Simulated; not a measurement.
Cm3Ag in the antiAuCu3 structure

Level of theory: DFT, LDA, scalar-relativistic, collinear spin; plane waves to 420 eV with PAW datasets, 8×8×8 k-mesh, Gaussian smearing of 0.05 eV; PAW files: the program's generated set soft_2.

```cif
data_structure
_symmetry_space_group_name_H-M 'Pm-3m'
_symmetry_Int_Tables_number 221
_cell_length_a 4.5937
_cell_length_b 4.5937
_cell_length_c 4.5937
_cell_angle_alpha 90.000
_cell_angle_beta 90.000
_cell_angle_gamma 90.000
_cell_volume 96.93
loop_
_atom_site_label
_atom_site_type_symbol
_atom_site_symmetry_multiplicity
_atom_site_Wyckoff_symbol
_atom_site_fract_x
_atom_site_fract_y
_atom_site_fract_z
_atom_site_occupancy
Cm1 Cm 3 c 0.00000 0.50000 0.50000 1
Ag1 Ag 1 a 0.00000 0.00000 0.00000 1
```

The cell came from substitution into a structure type; no database entry of this phase was matched, which doesn't show that none exists.

Magnetic state: ferromagnetic, site spin moments Cm 6.82; Ag 0.08 μB.

Task: Which orbitals carry the states at the Fermi level, and how many states are there?

Result: Within 0.1 eV of it: Cm 6d 49 %, Cm 5f 45 % (shares among the projected shells; no valence p shell of Cm is among them). The Fermi level sits on a steep edge: the density of states is 5.4, 8.5 and 11.8 states/eV per cell at −0.1, 0 and +0.1 eV.

Density of states (tetrahedra, averaged over 0.5 eV; states/eV per cell of 4 atoms; energy in eV from the Fermi level):

| E (eV) | DOS |
| --- | --- |
| -5.60 | 0.3 |
| -5.10 | 9.9 |
| -4.60 | 10.6 |
| -4.10 | 1.0 |
| -3.60 | 2.0 |
| -3.10 | 10.7 |
| -2.60 | 27.9 |
| -2.10 | 7.0 |
| -1.60 | 1.7 |
| -1.10 | 3.1 |
| -0.60 | 4.2 |
| -0.10 | 6.9 |
| 0.40 | 13.7 |
| 0.90 | 17.7 |
| 1.40 | 13.3 |
| 1.90 | 4.6 |
| 2.40 | 3.4 |
| 2.90 | 2.8 |
| 3.40 | 2.9 |
| 3.90 | 3.3 |
| 4.40 | 3.0 |
| 4.90 | 3.0 |

Without a U the 5f levels of Cm lie too near the Fermi level, so their share of the states there, and what hangs on it, is overstated. No spin–orbit coupling, a notable omission for heavy elements. The run wasn't fully tested for a lower electronic state. The program found that the saved state from which it went on wasn't the lowest. Site moments are of spin, integrated over atomic spheres. Only parallel moments were tried, so the real magnetic order may be another.

Timing: the run behind this (4 atoms in its input, 2 SCF iterations) took 35 s on 4 threads (processor not recorded). The program was a development build.
